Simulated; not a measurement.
## AcIn2 in the AlB2-type structure

Computed with an electronic-structure code (plane waves, PAW, 600 eV cutoff): PBEsol, scalar-relativistic, no spin polarisation, Γ-centred 8×8×8 mesh, 0.05 eV Gaussian smearing; PAW files: the program's generated set soft_2.

```cif
data_structure
_symmetry_space_group_name_H-M 'P6/mmm'
_symmetry_Int_Tables_number 191
_cell_length_a 4.7914
_cell_length_b 4.7914
_cell_length_c 4.6356
_cell_angle_alpha 90.000
_cell_angle_beta 90.000
_cell_angle_gamma 120.000
_cell_volume 92.16
loop_
_atom_site_label
_atom_site_type_symbol
_atom_site_symmetry_multiplicity
_atom_site_Wyckoff_symbol
_atom_site_fract_x
_atom_site_fract_y
_atom_site_fract_z
_atom_site_occupancy
Ac1 Ac 1 a 0.00000 0.00000 0.00000 1
In1 In 2 d 0.33333 0.66667 0.50000 1
```

The start was a prototype's sites filled with these elements, not a measured cell.

The cell above was scaled in volume, and shape and atoms were relaxed at each volume within its symmetry. Energies are counted from the cell above.

```
V (Å³/atom)  ΔE (meV/atom)  P (GPa)
      29.49            8.4      2.2
      30.11            2.2      1.1
      30.72            0.0      0.0
      31.34            1.9     -1.0
      31.95            7.4     -1.9
```

**Question.** Can a bulk modulus be trusted from these points?

**Answer.** No. The energies are smooth (scatter 0.02 meV/atom), but the fit's B0′ of 1.4 is out of the usual range: the curve is too flat or too lopsided over this range, or mesh noise enters, and a third-order form can't fix it.

No spin–orbit coupling, a notable omission for heavy elements. The run is a metal.

Wall-clock times with 3 atoms in the input, where recorded: PBEsol fixed-volume relaxation (4 runs), 23 to 30 s each; PBEsol single point, 34 s. They ran on 4 threads (processor not recorded). Each time covers all that its run computed. The program was a development build.
